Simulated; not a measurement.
Input file for the program:

Input:
```yaml
crystal:
  lattice:
    - [2.8006598125, 0.0, 0.0]
    - [0.0, 2.8006598125, 0.0]
    - [0.0, 0.0, 4.1740041343]
  atoms:
    - { symbol: Ta, position: [0.0, 0.0, 0.0] }
    - { symbol: Al, position: [0.5, 0.5, 0.5] }
kpoints:
  mp_grid: { grid: [15, 15, 10] }
basis: { xc_grid: 2 }
hamiltonian:
  xc: pbesol
  pseudopotentials: { paw: { folder: ./paw }, kind: paw }
scf:
  occupations: { method: gaussian, width: 0.1 }
relax:
  f_tol: 0.002
  max_steps: 60
  cell: { stress_tol: 0.015 }
output: { eigenvalues: true }
```

Output (shortened):

```
Pseudopotential: Ta, paw, valence charge 13
Pseudopotential: Al, paw, valence charge 3
Functional definition: PBEsol
Crystal: 2 atoms, lattice volume = 32.740 Å³
Basis set: ecut = 420 eV, 665 PW (Γ), exchange–correlation on 40×40×60 points (8 copies of the dense FFT grid, shifted against one another)
Bands: 12, of which v1, the nominal top of the filled ones, is band 8 counted from 1 (7 counted from 0)
Symmetry: 16 space group operations
Space group: P4/mmm (ITA 123), of the structure as read, at distance tolerance 3.2e-5 Å
k-points: 216 of 2250
SCF 1 converged in 7 iterations: F = -10332.401062 eV  dr2 = 1.15e-9
relax step   1: F+E_penalty+E_count = -10332.40106175 eV  Δ(F+E_penalty+E_count) = +0.000e0 eV  max|allowed force component| = 0.0 eV/Å  Δτ_max = 0.0000 Å  P = +0.097 GPa  Ω = 32.740 Å³  (7 SCF iters, dr2 threshold 1.00e-7 eV, accepted)
Crystal: 2 atoms, lattice volume = 32.765 Å³
SCF 2 converged in 6 iterations: F = -10332.401440 eV  dr2 = 3.30e-12
relax step   2: F+E_penalty+E_count = -10332.40144023 eV  Δ(F+E_penalty+E_count) = -3.785e-4 eV  max|allowed force component| = 0.0 eV/Å  Δτ_max = 0.0000 Å  P = -0.131 GPa  Ω = 32.765 Å³  energy of the carried Pulay correction = -4.691e-6 eV  (6 SCF iters, …
Crystal: 2 atoms, lattice volume = 32.733 Å³
SCF 3 converged in 6 iterations: F = -10332.401512 eV  dr2 = 1.74e-13
relax step   3: F+E_penalty+E_count = -10332.40151240 eV  Δ(F+E_penalty+E_count) = -7.217e-5 eV  max|allowed force component| = 0.0 eV/Å  Δτ_max = 0.0000 Å  P = +0.055 GPa  Ω = 32.733 Å³  energy of the carried Pulay correction = +1.449e-6 eV  (6 SCF iters, …
Crystal: 2 atoms, lattice volume = 32.752 Å³
SCF 4 converged in 6 iterations: F = -10332.401510 eV  dr2 = 1.44e-13
relax step   4: F+E_penalty+E_count = -10332.40150977 eV  Δ(F+E_penalty+E_count) = +2.625e-6 eV  max|allowed force component| = 0.0 eV/Å  Δτ_max = 0.0000 Å  P = -0.037 GPa  Ω = 32.752 Å³  energy of the carried Pulay correction = -2.240e-6 eV  (6 SCF iters, …
Crystal: 2 atoms, lattice volume = 32.744 Å³
SCF 5 converged in 6 iterations: F = -10332.401513 eV  dr2 = 1.06e-13
relax step   5: F+E_penalty+E_count = -10332.40151252 eV  Δ(F+E_penalty+E_count) = -2.744e-6 eV  max|allowed force component| = 0.0 eV/Å  Δτ_max = 0.0000 Å  P =  0.000 GPa  Ω = 32.744 Å³  energy of the carried Pulay correction = -7.388e-7 eV  (6 SCF iters, …
Crystal: 2 atoms, lattice volume = 32.744 Å³
SCF 6 converged in 10 iterations: F = -10332.401515 eV  dr2 = 1.11e-18
relax step   6: F+E_penalty+E_count = -10332.40151523 eV  Δ(F+E_penalty+E_count) = -2.714e-6 eV  max|allowed force component| = 0.0 eV/Å  Δτ_max = 0.0000 Å  P =  0.000 GPa  Ω = 32.744 Å³  stress off target by 1.56e-3 GPa  SCF on the basis re-selected at this …
SCF converged after 10 iterations
Stability not checked: this state was not tested for a lower state beside it, because too few of the mixer's solves of this state at the end of the SCF gave a …
Free energy (F): -10332.401515 eV
Harris-Foulkes:  -10332.401515 eV  (|F-HF|=5.46e-12)
Internal energy: -10332.397753 eV  (E = F + TS)
E sigma→0 (E₀):  -10332.399634 eV
Entropy (-TS):   -0.003763 eV (-1.881 meV/atom)
Fermi energy:    14.330490 eV
--- Per-component energies (eV) ---
  E_band       = -137.727250
  E_kinetic    = 418.224875
  E_local      = -846.438407  (includes V_loc(G=0)·N_el)
  E_nonlocal   = 1.500083
  E_hartree    = 330.819222
  E_xc         = -357.192690
  E_vxc        = -264.088900  (∫ρ·V_xc dr)
  E_paw        = -8638.218489  (= ΣΔE_a)
  E_vpaw       = -108.563443  (= ΣTr[D̂ρ^β])
  E_aug_tail   = 0.000098  (compensation charges beyond the density's cutoff)
  E_ewald      = -1241.325297
  E_core_change = 0.232852  (= ΣΔE_core)
  E_smearing   = -0.003763  (= −TS)
  E_closure    = 0.000000  (closes the sum)
  Σ components = -10332.401515   (vs F -10332.401515, Δ=0.00e0)
--- Forces (eV/Å), atoms counted from 1 ---
  atom   1  Ta     0.00000000     0.00000000     0.00000000
  atom   2  Al     0.00000000     0.00000000     0.00000000
  max |Σ_I F_I| component: 0.0 eV/Å
--- Stress (GPa, compression-positive) ---
        0.000760       0.000000       0.000000
        0.000000       0.000760       0.000000
        0.000000       0.000000      -0.001558
  P = ⅓ Tr σ =  0.0000 GPa ( 0.000 kbar)
--- Band table (eV; the first three rows and the last of 216) ---
  k-point 0: bands = ["-53.2980", "-19.9742", "-19.3053", "-19.3053", "4.2001", "10.5472", "11.7861", "13.5231", "17.2273", "17.2273", "19.7228", "21.6588"]
  k-point 1: bands = ["-53.2980", "-19.9765", "-19.3053", "-19.3053", "4.3138", "10.3115", "11.8017", "13.5598", "17.1435", "17.1435", "19.7262", "21.8617"]
  k-point 2: bands = ["-53.2980", "-19.9827", "-19.3051", "-19.3051", "4.6489", "9.6767", "11.8432", "13.6672", "16.9440", "16.9440", "19.7351", "22.2828"]
  k-point 215: bands = ["-53.1717", "-20.1324", "-20.1313", "-19.7656", "9.9283", "10.7233", "10.8918", "15.5784", "16.5315", "16.7741", "18.6617", "18.6635"]
--- Relaxed structure (5 steps of the walk, 5 accepted, 1 SCFs on fresh bases) ---
  F+E_penalty+E_count = -10332.40151523 eV   max|allowed force component| = 0.0 eV/Å   (the final SCF, on the basis selected at the relaxed cell)
  cell:  # Å, volume = 32.7444 Å³
    - [2.807117180365827, 0.0, 0.0]
    - [0.0, 2.807117180365827, 0.0]
    - [0.0, 0.0, 4.1554313357824855]
  atoms:
    - { symbol: Ta, position: [0.0, 0.0, 0.0] }
    - { symbol: Al, position: [0.5, 0.5, 0.49999999999999994] }
```

Cost: around 60 core-seconds (rough) on shared cores.

The start of the workflow was typed in or built on a structure type; neither database checked (COD, Materials Project) lists it. Whether it is the stable phase at ambient conditions was not checked. Symmetry was held in the PBEsol relaxation; its stability against distortions is not shown here. The run is not spin-polarised. Scalar-relativistic: spin–orbit coupling is off unless named, which matters more the heavier the elements.

Potentials: the earlier of the program's two PAW sets. The files were generated under PBE; for other functionals the program regenerates the frozen cores, and for LDA and PBEsol the local potential too.

The program is a plane-wave DFT code.
